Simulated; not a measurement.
Name crystals whose computed values (r²SCAN in a plane-wave PAW code) fall in these windows: HSE06 gap (eV) 5.7 to 7.8; B₀ by P(V) fit (GPa) 37 to 49.



```
crystal                                                 HSE06 gap (eV)  B₀ by P(V) fit (GPa)
------------------------------------------------------  --------------  --------------------
Rb2ZnF4, I4/mmm (Rb on 4e, Zn on 2a, F on 4e, F on 4c)            6.79                  44.6
```
Others may fit too.

Standing as an ambient phase not checked: Rb2ZnF4, I4/mmm (Rb on 4e, Zn on 2a, F on 4e, F on 4c). The cell was relaxed under the symmetry of its start. Spin–orbit coupling is left out wherever it is not named.

Potentials: the later of the program's two PAW sets.
